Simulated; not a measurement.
Ti2CO2:
```xyz
5
Lattice="3.0140 0.0000 0.0000 -1.5070 2.6102 0.0000 0.0000 0.0000 35.0000" Properties=species:S:1:pos:R:3 pbc="T T F"
O      0.0000     1.7401    15.3012
Ti     1.5070     0.8701    16.1959
C      0.0000     0.0000    17.5000
Ti     0.0000     1.7401    18.8041
O      1.5070     0.8701    19.6988
```
The layer is periodic in x and y and isolated along z.

Relaxed with r²SCAN+D4. r²SCAN+D4 in a plane-wave PAW code gives a gap of 0.54 eV.

Problem. What gap does HSE06 give on the same cell (PAW)?

Solution. 1.05 eV, 0.51 eV more. The hybrid was solved on a coarser mesh and at special points; its gap is the smallest among all of these.

```
k  v1 r²SCAN+D4  c1 r²SCAN+D4  v1 HSE06  c1 HSE06
-  ------------  ------------  --------  --------
Γ          0.00          0.84       [?]       [?]
M         -1.62          0.54     -1.82      1.05
K         -3.02          1.36       [?]       [?]
```

Problem. Top valence (v1) and lowest conduction level (c1) in eV from each method's valence maximum (which need not be a listed point): supply the withheld HSE06 values.

Solution. 
- Γ, v1 HSE06: 0.00
- Γ, c1 HSE06: 1.44
- K, v1 HSE06: -3.42
- K, c1 HSE06: 2.08

Cost on shared cores: the r²SCAN+D4 run (SCF on a 18×18×1 mesh, then bands and DOS) about 2.5 core-minutes (a rough figure), the HSE06 run (SCF on 9×9×1, then a few points) very roughly 9 core-minutes; the tasks are unlike.

Space group P-3m1 (M2XT2 MXene (fcc sites)-type). The layer was typed in or built on a layer type; whether it exists free-standing was not checked. The cell was relaxed with r²SCAN+D4 under the symmetry of its start; whether a distortion lowers the energy is not shown. No spin polarisation was allowed.

Potentials: the later of the program's two PAW sets.
